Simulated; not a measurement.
Input:

Input:
```yaml
crystal:
  lattice:
    - [5.6863399407, 0.0, 0.0]
    - [0.0, 7.1535279983, 0.0]
    - [0.0, 0.0, 28.0]
  periodic: [true, true, false]
  atoms:
    - { symbol: Si, position: [0.5, 0.6439597745, 0.5193242176] }
    - { symbol: Si, position: [0.5, 0.3560402255, 0.4806757824] }
    - { symbol: Si, position: [0.2007384735, 0.8399506301, 0.4979675627] }
    - { symbol: Si, position: [0.2007384735, 0.1600493699, 0.5020324373] }
    - { symbol: Si, position: [0.7992615265, 0.8399506301, 0.4979675627] }
    - { symbol: Si, position: [0.7992615265, 0.1600493699, 0.5020324373] }
kpoints:
  mp_grid: { grid: [12, 8, 1] }
basis: { xc_grid: 2 }
hamiltonian:
  xc: pbe
  pseudopotentials: { kind: paw }
scf:
  occupations: { method: gaussian, width: 0.05 }
relax:
  f_tol: 0.002
  max_steps: 80
  cell: { stress_2d_tol: 0.01 }
output:
  eigenvalues: true
```

Output (shortened):

```
Pseudopotential: Si, paw, valence charge 4
Functional definition: PBE
Crystal: 6 atoms, lattice volume = 1138.967 Å³
Basis set: ecut = 420 eV, 22281 PW (Γ), exchange–correlation on 80×96×384 points (8 copies of the dense FFT grid, shifted against one another)
Bands: 18, of which v1, the nominal top of the filled ones, is band 12 counted from 1 (11 counted from 0)
Symmetry: 4 space group operations
Space group: P2/m (ITA 10), of the structure as read, at distance tolerance 1.0e-4 Å
k-points: 35 of 96
SCF 1 converged in 7 iterations: F = -3810.172049 eV  dr2 = 3.71e-8
relax step   1: F+E_penalty+E_count = -3810.17204890 eV  Δ(F+E_penalty+E_count) = +0.000e0 eV  max|allowed force component| = 3.495e-2 eV/Å  Δτ_max = 0.0000 Å  P = +0.015 N/m  Ω = 1138.967 Å³  fix = [c, alpha, beta]  reactions: c +0.000 N/m; alpha +0.000 …
Crystal: 6 atoms, lattice volume = 1140.156 Å³
Basis set: ecut = 420 eV, 22305 PW (Γ), exchange–correlation on 80×96×384 points (8 copies of the dense FFT grid, shifted against one another)
SCF 2 converged in 5 iterations: F = -3810.173157 eV  dr2 = 5.56e-8
relax step   2: F+E_penalty+E_count = -3810.17315723 eV  Δ(F+E_penalty+E_count) = -1.108e-3 eV  max|allowed force component| = 2.882e-2 eV/Å  Δτ_max = 0.0092 Å  P = +0.009 N/m  Ω = 1140.156 Å³  energy of the carried Pulay correction = -1.796e-5 eV  fix = [c, …
Crystal: 6 atoms, lattice volume = 1144.240 Å³
Basis set: ecut = 420 eV, 22381 PW (Γ), exchange–correlation on 80×96×384 points (8 copies of the dense FFT grid, shifted against one another)
SCF 3 converged in 7 iterations: F = -3810.174322 eV  dr2 = 1.23e-9
relax step   3: F+E_penalty+E_count = -3810.17432186 eV  Δ(F+E_penalty+E_count) = -1.165e-3 eV  max|allowed force component| = 6.609e-3 eV/Å  Δτ_max = 0.0292 Å  P = -0.012 N/m  Ω = 1144.240 Å³  energy of the carried Pulay correction = -7.948e-5 eV  fix = [c, …
Crystal: 6 atoms, lattice volume = 1143.275 Å³
Basis set: ecut = 420 eV, 22353 PW (Γ), exchange–correlation on 80×96×384 points (8 copies of the dense FFT grid, shifted against one another)
SCF 4 converged in 6 iterations: F = -3810.174349 eV  dr2 = 2.01e-9
relax step   4: F+E_penalty+E_count = -3810.17434880 eV  Δ(F+E_penalty+E_count) = -2.693e-5 eV  max|allowed force component| = 4.807e-3 eV/Å  Δτ_max = 0.0037 Å  P = +0.003 N/m  Ω = 1143.275 Å³  energy of the carried Pulay correction = -6.497e-5 eV  fix = [c, …
Crystal: 6 atoms, lattice volume = 1143.517 Å³
Basis set: ecut = 420 eV, 22369 PW (Γ), exchange–correlation on 80×96×384 points (8 copies of the dense FFT grid, shifted against one another)
SCF 5 converged in 6 iterations: F = -3810.174368 eV  dr2 = 6.11e-10
relax step   5: F+E_penalty+E_count = -3810.17436763 eV  Δ(F+E_penalty+E_count) = -1.883e-5 eV  max|allowed force component| = 1.288e-3 eV/Å  Δτ_max = 0.0023 Å  P = -0.001 N/m  Ω = 1143.517 Å³  energy of the carried Pulay correction = -6.860e-5 eV  fix = [c, …
Crystal: 6 atoms, lattice volume = 1143.517 Å³
SCF 6 converged in 7 iterations: F = -3810.174442 eV  dr2 = 2.23e-13
relax step   6: F+E_penalty+E_count = -3810.17444215 eV  Δ(F+E_penalty+E_count) = -7.452e-5 eV  max|allowed force component| = 1.281e-3 eV/Å  Δτ_max = 0.0000 Å  P =  0.000 N/m  Ω = 1143.517 Å³  fix = [c, alpha, beta]  reactions: c  0.000 N/m; alpha  0.000 …
SCF converged after 7 iterations
Free energy (F): -3810.174442 eV
Harris-Foulkes:  -3810.174442 eV  (|F-HF|=1.49e-10)
Internal energy: -3810.171239 eV  (E = F + TS)
E sigma→0 (E₀):  -3810.172841 eV
Entropy (-TS):   -0.003203 eV (-0.534 meV/atom)
Fermi energy:    -4.395453 eV
--- Per-component energies (eV) ---
  E_band       = -226.253219
  E_kinetic    = 232.650185
  E_local      = -8166.980413  (includes V_loc(G=0)·N_el)
  E_nonlocal   = 156.752018
  E_hartree    = 3918.612432
  E_xc         = -325.310185
  E_vxc        = -272.175325  (∫ρ·V_xc dr)
  E_paw        = -3075.539071  (= ΣΔE_a)
  E_vpaw       = -13.724583  (= ΣTr[D̂ρ^β])
  E_aug_tail   = 0.000039  (compensation charges beyond the density's cutoff)
  E_ewald      = 3449.643756
  E_smearing   = -0.003203  (= −TS)
  E_closure    = 0.000000  (closes the sum)
  Σ components = -3810.174442   (vs F -3810.174442, Δ=0.00e0)
--- Forces (eV/Å), atoms counted from 1 ---
  atom   1  Si     0.00000000     0.00065768     0.00041389
  atom   2  Si     0.00000000    -0.00065768    -0.00041389
  atom   3  Si    -0.00128063     0.00022701    -0.00015796
  atom   4  Si    -0.00128063    -0.00022701     0.00015796
  atom   5  Si     0.00128063     0.00022701    -0.00015796
  atom   6  Si     0.00128063    -0.00022701     0.00015796
  max |Σ_I F_I| component: 1.08e-19 eV/Å
--- 2D stress c σ (N/m, compression-positive) ---
       -0.000338       0.000000       0.000000
        0.000000      -0.000150       0.000000
        0.000000       0.000000       0.000000
  P = ½ c Tr σ = -0.0002 N/m
--- Band table (eV; the first three rows and the last of 35) ---
  k-point 0: bands = ["-15.7235", "-13.4268", "-13.0618", "-11.7065", "-9.4728", "-9.3079", "-8.9351", "-7.3797", "-7.2206", "-6.9135", "-5.6833", "-5.3792", "-4.0967", "-2.7642", "-2.3867", "-2.0163", "-1.9010", "-0.5769"]
  k-point 1: bands = ["-15.6962", "-13.7404", "-12.7059", "-11.6925", "-9.6620", "-9.3927", "-8.7825", "-7.3766", "-7.0817", "-6.9122", "-6.0095", "-5.0072", "-4.0831", "-2.8197", "-2.7940", "-1.9686", "-1.4883", "-0.9734"]
  k-point 2: bands = ["-15.6208", "-14.1214", "-12.1980", "-11.6567", "-10.0332", "-9.5735", "-8.4996", "-7.3598", "-6.9836", "-6.7541", "-6.3622", "-4.5064", "-4.0493", "-3.1177", "-2.8993", "-2.1285", "-1.7612", "-1.1796"]
  k-point 34: bands = ["-14.8839", "-14.2040", "-13.8388", "-12.1635", "-9.0249", "-8.8059", "-7.9338", "-7.0515", "-6.3761", "-6.3187", "-6.0814", "-6.0633", "-4.4885", "-3.2332", "-2.6399", "-2.4646", "-2.3186", "-1.5510"]
--- Relaxed structure (5 steps of the walk, 5 accepted, 1 SCFs on fresh bases) ---
  F+E_penalty+E_count = -3810.17444215 eV   max|allowed force component| = 1.281e-3 eV/Å   (the final SCF, on the basis selected at the relaxed cell)
  cell:  # Å, volume = 1143.5170 Å³
    - [5.715438541116836, 0.0, -3.359064014681229e-112]
    - [0.0, 7.145539982398875, 2.516225139480351e-97]
    - [-1.6540304201281398e-111, 9.848889096707658e-97, 28.0]
  atoms:
    - { symbol: Si, position: [0.5, 0.6459878279052376, 0.518128610881738] }
    - { symbol: Si, position: [0.5, 0.3540121720947622, 0.4818713891182619] }
    - { symbol: Si, position: [0.20005850421195584, 0.840116986075838, 0.49720697368023764] }
    - { symbol: Si, position: [0.20005850421195584, 0.15988301392416182, 0.5027930263197623] }
    - { symbol: Si, position: [0.7999414957880443, 0.840116986075838, 0.49720697368023764] }
    - { symbol: Si, position: [0.7999414957880443, 0.15988301392416182, 0.5027930263197623] }
```

Cost: very roughly 10 core-minutes on shared cores.

The layer was typed in or built on a layer type; whether it exists free-standing was not checked. The PBE relaxation kept the symmetry of its start; its stability against distortions is not shown here.

Potentials: the later of the program's two PAW sets.

The program is a plane-wave DFT code.
